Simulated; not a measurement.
CmGe2 (AlB2-type structure)

Level of theory: DFT, PBE+U (U_eff = 4 eV on Cm 5f), scalar-relativistic, collinear spin; plane waves to 420 eV with PAW datasets, 10×10×4 k-mesh, Gaussian smearing of 0.05 eV. The datasets are the program's generated set soft_2.

```
CELL_PARAMETERS angstrom
4.44620 0.00000 0.00000
-2.22310 3.85052 0.00000
0.00000 0.00000 7.97764
ATOMIC_POSITIONS crystal
Cm 0.00000 0.00000 0.00000
Ge 0.33333 0.66667 0.25000
Ge 0.66667 0.33333 0.25000
Cm 0.00000 0.00000 0.50000
Ge 0.33333 0.66667 0.75000
Ge 0.66667 0.33333 0.75000
```

The cell came from substitution into a structure type; whether the compound takes it is for experiment to say.

Magnetic state: antiferromagnetic, site spin moments Cm 7.04, -7.04 μB.

**Question.** Which orbitals carry the states at the Fermi level, and how many states are there?

**Answer.** Within 0.1 eV of it: Cm 6d 40 %, Ge 4p 38 %, Ge 4s 14 % (shares among the projected shells). The density of states at the Fermi level is about 2.6 states/eV per cell, averaged over 0.3 eV.

Density of states (tetrahedra, averaged over 0.3 eV; states/eV per cell of 6 atoms; energy in eV from the Fermi level; projections on Löwdin-orthogonalised atomic orbitals, summed over sites):

| E | total | Cm 5f up | Cm 5f down | Ge 4p | Cm 6d up | Cm 6d down | Ge 4s |
| --- | --- | --- | --- | --- | --- | --- | --- |
| -5.80 | 40.0 | 19.6 | 19.6 | 0.6 | 0.0 | 0.0 | 0.1 |
| -5.50 | 5.5 | 2.4 | 2.4 | 0.3 | 0.1 | 0.1 | 0.3 |
| -5.20 | 1.3 | 0.2 | 0.2 | 0.5 | 0.1 | 0.1 | 0.2 |
| -4.90 | 1.2 | 0.1 | 0.1 | 0.6 | 0.1 | 0.1 | 0.2 |
| -4.60 | 1.5 | 0.1 | 0.1 | 0.9 | 0.1 | 0.1 | 0.2 |
| -4.30 | 2.4 | 0.0 | 0.0 | 1.5 | 0.1 | 0.1 | 0.2 |
| -4.00 | 4.1 | 0.0 | 0.0 | 2.9 | 0.3 | 0.3 | 0.2 |
| -3.70 | 2.6 | 0.0 | 0.0 | 1.8 | 0.2 | 0.2 | 0.2 |
| -3.40 | 2.6 | 0.0 | 0.0 | 1.9 | 0.2 | 0.2 | 0.1 |
| -3.10 | 3.0 | 0.0 | 0.0 | 2.3 | 0.3 | 0.3 | 0.0 |
| -2.80 | 2.0 | 0.0 | 0.0 | 1.4 | 0.2 | 0.2 | 0.0 |
| -2.50 | 2.2 | 0.0 | 0.0 | 1.5 | 0.2 | 0.2 | 0.1 |
| -2.20 | 3.3 | 0.0 | 0.0 | 2.1 | 0.4 | 0.4 | 0.1 |
| -1.90 | 3.1 | 0.0 | 0.0 | 1.8 | 0.5 | 0.5 | 0.2 |
| -1.60 | 4.6 | 0.0 | 0.0 | 2.5 | 0.8 | 0.8 | 0.3 |
| -1.30 | 5.1 | 0.0 | 0.0 | 2.5 | 1.0 | 1.0 | 0.5 |
| -1.00 | 2.1 | 0.0 | 0.0 | 0.9 | 0.4 | 0.4 | 0.3 |
| -0.70 | 2.5 | 0.0 | 0.0 | 1.0 | 0.4 | 0.4 | 0.4 |
| -0.40 | 2.9 | 0.0 | 0.0 | 1.1 | 0.5 | 0.5 | 0.5 |
| -0.10 | 2.8 | 0.1 | 0.1 | 1.0 | 0.5 | 0.5 | 0.4 |
| 0.20 | 2.4 | 0.1 | 0.1 | 0.9 | 0.4 | 0.4 | 0.3 |
| 0.50 | 2.9 | 0.1 | 0.1 | 1.2 | 0.5 | 0.5 | 0.3 |
| 0.80 | 2.9 | 0.1 | 0.1 | 1.1 | 0.5 | 0.5 | 0.3 |
| 1.10 | 3.9 | 0.3 | 0.3 | 1.4 | 0.7 | 0.7 | 0.3 |
| 1.40 | 4.4 | 0.5 | 0.5 | 1.3 | 0.8 | 0.8 | 0.2 |
| 1.70 | 5.9 | 1.2 | 1.2 | 1.0 | 0.9 | 0.9 | 0.2 |
| 2.00 | 12.8 | 4.5 | 4.5 | 0.9 | 1.0 | 1.0 | 0.2 |
| 2.30 | 24.5 | 10.6 | 10.6 | 0.5 | 1.0 | 1.0 | 0.3 |
| 2.60 | 10.6 | 3.2 | 3.2 | 1.0 | 1.2 | 1.2 | 0.3 |
| 2.90 | 7.8 | 1.2 | 1.2 | 1.1 | 1.4 | 1.4 | 0.5 |
| 3.20 | 5.5 | 0.5 | 0.5 | 1.1 | 1.1 | 1.1 | 0.5 |
| 3.50 | 5.3 | 0.2 | 0.2 | 1.1 | 1.3 | 1.3 | 0.4 |
| 3.80 | 5.0 | 0.1 | 0.1 | 1.1 | 1.3 | 1.3 | 0.4 |
| 4.10 | 7.0 | 0.1 | 0.1 | 1.5 | 2.0 | 2.0 | 0.4 |

Scalar-relativistic only: spin–orbit splittings of the heavy atoms' levels are missing. The run wasn't fully tested for a lower electronic state. Site moments are of spin, integrated over atomic spheres.

The run behind this (6 atoms in its input, 2 SCF iterations) took 62 s of wall time on 2 threads (processor not recorded). The program was a development build.
